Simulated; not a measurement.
C:
```cif
data_C12
_chemical_formula_sum 'C12'
_space_group_name_H-M_alt 'Ibam'
_space_group_IT_number 72
_space_group_name_Hall '-I 2 2c'
_cell_length_a 2.64562
_cell_length_b 5.52232
_cell_length_c 4.64493
_cell_angle_alpha 90.000
_cell_angle_beta 90.000
_cell_angle_gamma 90.000
loop_
_atom_site_label
_atom_site_type_symbol
_atom_site_symmetry_multiplicity
_atom_site_Wyckoff_symbol
_atom_site_fract_x
_atom_site_fract_y
_atom_site_fract_z
_atom_site_occupancy
C1 C 8 j 0.32295 0.32986 0.00000 1
C2 C 4 a 0.00000 0.00000 0.25000 1
```
(The calculation used a cell of 6 atoms; values per cell refer to that cell.)

Relaxed with PBEsol.

Q: Which orbitals make up the states near the band edges in PBEsol (plane waves, PAW)?

A: Top 1 eV of the valence band: C 2p 97 %. Bottom 1 eV of the conduction band: C 2p 71 %, C 2s 22 %, outside the projected shells 7 %. Projections are on Löwdin-orthogonalised atomic valence shells; empty p or d shells of many metals are not among them.

Q: Tabulate the density of states.

A: States/eV per cell of 6 atoms, in 0.25 eV bins, energy from the valence-band maximum.

```csv
E (eV),total,C 2p,C 2s
-7.85,1.58,1.28,0.30
-7.60,1.57,1.28,0.28
-7.35,1.64,1.36,0.28
-7.10,1.70,1.41,0.28
-6.85,1.64,1.38,0.26
-6.60,1.68,1.43,0.24
-6.35,1.67,1.44,0.23
-6.10,1.66,1.45,0.21
-5.85,1.70,1.49,0.20
-5.60,1.86,1.65,0.20
-5.35,2.06,1.85,0.20
-5.10,2.28,2.08,0.19
-4.85,2.47,2.27,0.19
-4.60,2.45,2.26,0.18
-4.35,2.13,1.97,0.16
-4.10,1.74,1.62,0.12
-3.85,1.70,1.60,0.10
-3.60,1.62,1.52,0.08
-3.35,1.63,1.55,0.08
-3.10,1.52,1.44,0.07
-2.85,1.74,1.63,0.10
-2.60,1.79,1.68,0.10
-2.35,1.55,1.45,0.09
-2.10,1.77,1.64,0.11
-1.85,1.58,1.48,0.10
-1.60,1.23,1.16,0.06
-1.35,1.06,1.01,0.04
-1.10,0.46,0.44,0.02
-0.85,0.12,0.12,0.00
-0.60,0.09,0.09,0.00
-0.35,0.06,0.06,0.00
-0.10,0.02,0.02,0.00
0.15,0.00,0.00,0.00
0.40,0.00,0.00,0.00
0.65,0.00,0.00,0.00
0.90,0.00,0.00,0.00
1.15,0.00,0.00,0.00
1.40,0.00,0.00,0.00
1.65,0.00,0.00,0.00
1.90,0.00,0.00,0.00
2.15,0.00,0.00,0.00
2.40,0.00,0.00,0.00
2.65,0.02,0.02,0.00
2.90,0.17,0.15,0.00
3.15,0.22,0.19,0.01
3.40,0.66,0.47,0.15
3.65,1.39,0.90,0.40
3.90,2.05,1.35,0.57
4.15,2.14,1.52,0.49
4.40,2.35,1.72,0.49
4.65,2.14,1.48,0.51
4.90,1.93,1.34,0.44
5.15,1.81,1.25,0.42
5.40,1.77,1.24,0.39
5.65,1.91,1.35,0.41
5.90,2.05,1.39,0.49
6.15,2.05,1.38,0.49
6.40,2.09,1.40,0.51
6.65,2.23,1.50,0.54
6.90,1.96,1.34,0.44
7.15,1.83,1.25,0.42
7.40,2.09,1.40,0.49
```

The start of the workflow was typed in or built on a structure type; neither database checked (COD, Materials Project) lists it. It is not the phase usual at ambient conditions (space group No. 194, 227). The PBEsol relaxation kept the symmetry of its start; whether a distortion lowers the energy is not shown. The volume moved by 18 % from the start of the relaxation.

Potentials: the earlier of the program's two PAW sets. The files were generated under PBE; for other functionals the program regenerates the frozen cores, and for LDA and PBEsol the local potential too.
